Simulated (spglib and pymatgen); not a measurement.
Space group Pm-3m (No. 221); a = b = c = 3.4211 Å, α = β = γ = 90.00°

```json
[
 {"atom": "Sc", "site": "1b", "symmetry": "m-3m", "x": "0.5000", "y": "0.5000", "z": "0.5000"},
 {"atom": "Ag", "site": "1a", "symmetry": "m-3m", "x": "0.0000", "y": "0.0000", "z": "0.0000"}
]
```

### Question
Decompose the zone-centre vibrations into irreducible representations and say which are IR or Raman active.

### Answer
Point group m-3m, 2 atoms in the primitive cell, 6 modes. Γ = 2T1u. Acoustic: T1u. IR active: T1u. Raman active: none. Silent: none. (Labels as in phonopy's character tables, standard setting.)

Coordinates from mp-11237 of the Materials Project (computed, not measured). Worked out with spglib and pymatgen to 0.01 Å.
